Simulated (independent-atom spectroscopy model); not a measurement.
Simulated microprobe data: single-scattering Monte Carlo (8000 tracks, Dirac elastic cross sections, Joy-Luo stopping), k-ratios against notional pure-element standards, absorption on the way out, no fluorescence or Coster-Kronig feeding. H to Be give no line.

Problem. At 20 keV and take-off angle 52.5° a compound of density 14.053 g/cm³ gives the k-ratios Sm Lα 0.192, Si Kα 0.0300, Pt Mα 0.658. It holds only these elements. What is its simplest formula?

Solution. The composition follows by iterating the matrix correction: SmSiPt₃, with mass fractions Sm 19.7 %, Si 3.7 %, Pt 76.6 %. The matrix corrections, mass fraction over k-ratio, are Sm 1.03, Si 1.23, Pt 1.16; the escaping fractions of the generated X-rays are Sm 0.88, Si 0.53, Pt 0.62.

Run: 0.82 s of CPU time on 1 thread of Intel(R) Xeon(R) Processor @ 2.60GHz (shared host), peak memory 0.87 GiB. The time includes the standards where they had not yet been cached.
